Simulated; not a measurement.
Nb₂F₂N:
```xyz
5
Lattice="2.9148 0.0000 0.0000 -1.4574 2.5243 0.0000 0.0000 0.0000 38.0000" Properties=species:S:1:pos:R:3 pbc="T T F"
F      0.0000     1.6829    16.1088
Nb     1.4574     0.8414    17.5976
N      0.0000     0.0000    19.0000
Nb     0.0000     1.6829    20.4024
F      1.4574     0.8414    21.8912
```
The layer is periodic in x and y and isolated along z.

Relaxed with PBE. Special points in fractions of this cell's reciprocal vectors: Γ (0.000, 0.000, 0.000); M (0.500, 0.000, 0.000); K (0.333, 0.333, 0.000).

Question: List the band energies nearest the Fermi level at these points for PBE with spin–orbit coupling in a plane-wave PAW code.

Answer: In eV from the Fermi level; about four levels below and three above (degenerate sets whole), none deeper than 8.9 eV; points with the same levels are listed once.

| k | below | above |
|---|---|---|
| Γ | -0.71 -0.71 -0.06 -0.06 | 0.62 0.62 0.68 0.68 |
| M | -3.96 -3.96 -1.42 -1.42 | 2.17 2.17 2.43 2.43 |
| K | -6.08 -6.08 -0.67 -0.67 | 0.19 0.19 0.25 0.25 |

Space group P-3m1 (M2XT2 MXene (fcc sites)-type). The layer was typed in or built on a layer type; whether it exists free-standing was not checked. The PBE relaxation kept the symmetry of its start; its stability against distortions is not shown here. The workflow began spin-polarised and lost its moments.

Potentials: the later of the program's two PAW sets.
